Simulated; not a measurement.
Relaxed TiSi2 (C54 type, space group Fddd):

```yaml
crystal:
  lattice:
    - [0.00000, 4.09011, 4.24993]
    - [2.38008, 0.00000, 4.24993]
    - [2.38008, 4.09011, 0.00000]
  atoms:
    - { symbol: Si, position: [0.66372, 0.33628, 0.66372] }
    - { symbol: Si, position: [0.33628, 0.66372, 0.33628] }
    - { symbol: Si, position: [0.58628, 0.91372, 0.58628] }
    - { symbol: Si, position: [0.91372, 0.58628, 0.91372] }
    - { symbol: Ti, position: [0.00000, 0.00000, 0.00000] }
    - { symbol: Ti, position: [0.25000, 0.25000, 0.25000] }
```

Scan: atom 6 (Ti, nearest neighbour Si at 2.536 Å; its periodic images, 4.7 Å or more away, move with it) is displaced along Cartesian z, direction (0.000, 0.000, 1.000) in Cartesian axes, by s. The other atoms stay.

Method: PBEsol (plane waves to 420 eV, PAW, scalar-relativistic). k mesh 10×10×10 (Γ-centred), Fermi-Dirac smearing 0.05 eV. Energies are smeared free energies. Stress and pressure are positive under compression. With partly filled bands, energies and forces of such displacements shift with the k mesh and the smearing. TiSi2 is run without spin polarisation. TiSi2 was relaxed with its symmetry unable to fall. ΔE is measured from the undisplaced structure.

Q: Predict the ΔE (meV/cell) and P (GPa) at s (Å) = -0.510, -0.408, -0.204, 0.204, 0.306, 0.408.

A: 
```json
[
 {"s (Å)": "-0.510", "ΔE (meV/cell)": "2285", "P (GPa)": "10.9"},
 {"s (Å)": "-0.408", "ΔE (meV/cell)": "1396", "P (GPa)": "6.9"},
 {"s (Å)": "-0.204", "ΔE (meV/cell)": "325", "P (GPa)": "1.7"},
 {"s (Å)": "0.204", "ΔE (meV/cell)": "325", "P (GPa)": "1.7"},
 {"s (Å)": "0.306", "ΔE (meV/cell)": "755", "P (GPa)": "3.9"},
 {"s (Å)": "0.408", "ΔE (meV/cell)": "1396", "P (GPa)": "6.9"}
]
```

(A displaced cell: forces are minus the slopes of the energy, force constants its curvatures, and phonons follow from these.)
